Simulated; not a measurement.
Infrared lines of transverse zone-centre modes from plane-wave PAW LDA:

```csv
ω (cm⁻¹),relative intensity
132,0.7
215,4.7
319,1.6
432,14
514,7.3
701,2.1
852,21
906,11
907,100
954,74
1018,15
```

Q: Which of these materials gives this?
A) Mo2N, anti-anatase
B) SiNF, Pmn2_1 (Si on 2a, N on 2a, F on 2a)
C) CoSi2, fluorite or antifluorite type
D) MoN, NiAs type

A: B, SiNF, Pmn2_1 (Si on 2a, N on 2a, F on 2a)

The start of the workflow was typed in or built on a structure type; neither database checked (COD, Materials Project) lists it. Whether it is the stable phase at ambient conditions was not checked. The LDA relaxation kept the symmetry of its start; whether a distortion lowers the energy is not shown. The volume moved by -42 % from the start of the relaxation. A crystal of weakly bound layers computed without a dispersion correction: the cell and the soft elastic constants depend strongly on that.

Potentials: the earlier of the program's two PAW sets. The files were generated under PBE; for other functionals the program regenerates the frozen cores, and for LDA and PBEsol the local potential too.
